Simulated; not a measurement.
## Property card for LaNbN$_{3}$

LaNbN3:
```
CELL_PARAMETERS angstrom
      4.06296     0.00000     0.00000
      0.00000     4.06296     0.00000
      0.00000     0.00000     4.06296
ATOMIC_POSITIONS crystal
  La 0.00000 0.00000 0.00000
  Nb 0.50000 0.50000 0.50000
  N  0.50000 0.50000 0.00000
  N  0.50000 0.00000 0.50000
  N  0.00000 0.50000 0.50000
```

Space group Pm-3m (No. 221), cubic perovskite; conventional cell a = 4.063 Å, b = 4.063 Å, c = 4.063 Å, α = 90.00°, β = 90.00°, γ = 90.00°.

Method: PBEsol in a plane-wave PAW code. The cell and atoms are relaxed at this level. Other levels are named where they apply.

Cell and energy:

```
Item                                                          Result
-----------------------------------------------------  -------------
Volume per atom                                             13.41 Å³
Density                                                   6.78 g/cm³
Formation energy from the elements (no fitted shifts)  -1.02 eV/atom
```

Electronic structure:

```
Item                                                                         Value
------------------------------------  --------------------------------------------
Electronic character                                             metallic (no gap)
Density of states at the Fermi level  0.56 states/eV per atom (mean over ±0.08 eV)
Gap with spin–orbit coupling                                       none (metallic)
```

Magnetism:

```
Quantity                                           Value
--------------  ----------------------------------------
Magnetic order  non-magnetic (starting moments vanished)
```

Mechanics:

```
Item                                                                           Value
--------------------------------------------  --------------------------------------
Bulk modulus (Birch–Murnaghan fit)                                           207 GPa
Pressure derivative B′                                                           4.0
Elastic constants (relaxed ions, GPa)               C11 = 415, C12 = 106, C44 = 72.5
Mechanical stability                          stable (all eigenvalues of C positive)
Hill bulk and shear moduli                                          209 and 98.5 GPa
Young's modulus                                                              255 GPa
Poisson's ratio                                                                 0.30
Debye temperature from the elastic constants                                   533 K
```

Phonons:

```
Property                                                 Result
-----------------------------  --------------------------------
Highest zone-centre frequency                          623 cm⁻¹
Zone-centre stability          unstable, softest mode 239i cm⁻¹
```

The start of the workflow was typed in or built on a structure type; neither database checked (COD, Materials Project) lists it. Whether it is the stable phase at ambient conditions was not checked. Symmetry was held in the PBEsol relaxation. The workflow began spin-polarised and lost its moments. As this level gives no gap, shear constants depend on the k-mesh and smearing (Fermi–Dirac, 0.1 eV here). As this level gives no gap, phonon frequencies hold no LO–TO term and depend on the k-mesh and smearing (Fermi–Dirac, 0.1 eV here). The references are the lowest solids computed at this level, not always the standard phases (solids in place of the gases). Spin–orbit coupling is left out wherever it is not named.

Potentials: the earlier of the program's two PAW sets. The files were generated under PBE; for other functionals the program regenerates the frozen cores, and for LDA and PBEsol the local potential too.
